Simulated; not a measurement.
Sr(GaH)$_{2}$ (space group P-3m1)

```yaml
crystal:
  lattice:
    - [4.35174, 0.00000, 0.00000]
    - [-2.17587, 3.76872, 0.00000]
    - [0.00000, 0.00000, 4.57473]
  atoms:
    - { symbol: Sr, position: [0.00000, 0.00000, 0.00000] }
    - { symbol: Ga, position: [0.33333, 0.66667, 0.46554] }
    - { symbol: Ga, position: [0.66667, 0.33333, 0.53446] }
    - { symbol: H, position: [0.33333, 0.66667, 0.09533] }
    - { symbol: H, position: [0.66667, 0.33333, 0.90467] }
```

In this cell atom 1 (Sr, nearest neighbour H at 2.550 Å; its periodic images, 4.4 Å or more away, move with it) is moved by s along Cartesian [110], unit vector (0.707, 0.707, 0.000); all other atoms and the cell stay fixed.

Computed with PBEsol (plane waves to 420 eV, PAW, scalar-relativistic). k mesh 7×7×6 (Γ-centred), Fermi-Dirac smearing 0.05 eV. Energies are smeared free energies. With partly filled bands, energies and forces of such displacements shift with the k mesh and the smearing. Sr(GaH)2 was relaxed with its symmetry unable to fall. The zero of ΔE is the undisplaced structure. The last digit holds for this mesh only.

| s (Å) | ΔE (meV/cell) |
|---|---|
| -0.770 | 1570.6 |
| -0.616 | 898.3 |
| -0.462 | 458.0 |
| -0.308 | withheld |
| -0.154 | 44.5 |
| 0.000 | 0.0 |
| 0.154 | 44.5 |
| 0.308 | withheld |
| 0.462 | 458.0 |
| 0.616 | 898.3 |
| 0.770 | 1570.6 |

Task: Fit an even polynomial form (powers 2, 4, 6) to the given rows and predict ΔE at s = -0.308.

Result: Least squares on the 9 given rows: ΔE = (1856)·s² + (1368)·s⁴ + (-50.94)·s⁶, in meV/cell with s in Å; root-mean-square residual 0.16 meV/cell. At -0.308 the fit gives 188.3 meV/cell; the calculation gives 187.9 meV/cell, so the interpolation is off by 0.4 (+0.2 %). The quadratic term alone would give 176.1 meV/cell.

(For displaced atoms, the force is minus the slope of the energy, and its curvature is a force constant, which sets phonon frequencies.)
